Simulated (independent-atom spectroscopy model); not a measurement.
X-ray reflectivity of VO₂ / TiSi₂ / SiC

Simulated: specular X-ray reflectivity by Parratt recursion with Névot-Croce roughness and Henke factors; no beam divergence or background; θ is the grazing angle of incidence, not 2θ. Photon energy 17479.3 eV; layers from the top.

```
layer  density (g/cm³)  thickness (nm)  roughness of its top (nm)
  VO₂             3.99            35.7                       0.17
TiSi₂             3.91            9.29                       0.52
  SiC             3.21       substrate                       0.29
```

(θ (°), log₁₀ R): (0.060, -0.01), (0.070, -0.01), (0.080, -0.01), (0.090, -0.01), (0.100, -0.01), (0.110, -0.02), (0.120, -0.03), (0.130, -0.12), (0.140, -0.77), (0.150, -0.85), (0.160, -1.33), (0.170, -1.20), (0.180, -1.47), (0.190, -1.77), (0.200, -1.64), (0.210, -1.75), (0.220, -2.08), (0.230, -2.08), (0.240, -2.01), (0.250, -2.18), (0.260, -2.44), (0.270, -2.38), (0.280, -2.32), (0.290, -2.49), (0.300, -2.72), (0.310, -2.65), (0.320, -2.58), (0.330, -2.72), (0.340, -2.95), (0.350, -2.92), (0.360, -2.82), (0.370, -2.91), (0.380, -3.14), (0.390, -3.17), (0.400, -3.04), (0.410, -3.07), (0.420, -3.28), (0.430, -3.39), (0.440, -3.26), (0.450, -3.23), (0.460, -3.39), (0.470, -3.56), (0.480, -3.48), (0.490, -3.40), (0.500, -3.49), (0.510, -3.69), (0.520, -3.69), (0.530, -3.57), (0.540, -3.59), (0.550, -3.77)

The reflectivity stays below one half from 0.14° on. Away from its ends the grid shows 10 minima deeper than 0.02 in log₁₀ R, and log₁₀ R is -3.8 at 0.55°.
